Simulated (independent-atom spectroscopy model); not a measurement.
# X-ray reflectivity of Nb₂O₅ / TaN / Bi₂Se₃ / MgO

Model calculation of the specular X-ray reflectivity by Parratt recursion with Névot-Croce roughness and Henke factors; no beam divergence or background; θ is the grazing angle of incidence, not 2θ. Photon energy 6930.3 eV; layers from the top.

| layer | density (g/cm³) | thickness (nm) | roughness of its top (nm) |
| --- | --- | --- | --- |
| Nb₂O₅ | 4.31 | 3.47 | 0.55 |
| TaN | 13.46 | 10.5 | 0.18 |
| Bi₂Se₃ | 6.81 | 26.1 | 0.68 |
| MgO | 3.58 | substrate | 0.59 |

```tsv
θ (°)	log₁₀ R
0.08	-0.01
0.11	-0.01
0.14	-0.02
0.17	-0.02
0.2	-0.03
0.23	-0.03
0.26	-0.04
0.29	-0.05
0.32	-0.06
0.35	-0.07
0.38	-0.08
0.41	-0.10
0.44	-0.13
0.47	-0.17
0.5	-0.24
0.53	-0.33
0.56	-0.46
0.59	-0.70
0.62	-1.04
0.65	-1.42
0.68	-1.96
0.71	-3.32
0.74	-2.59
0.77	-2.31
0.8	-2.33
0.83	-2.27
0.86	-2.12
0.89	-2.07
0.92	-2.15
0.95	-2.32
0.98	-2.40
1.01	-2.40
1.04	-2.50
1.07	-2.84
1.1	-3.28
1.13	-3.19
1.16	-3.09
1.19	-3.13
1.22	-2.96
1.25	-2.70
```

The reflectivity stays below one half from 0.53° on. Away from its ends the grid shows 4 minima deeper than 0.02 in log₁₀ R, and log₁₀ R is -2.7 at 1.25°.
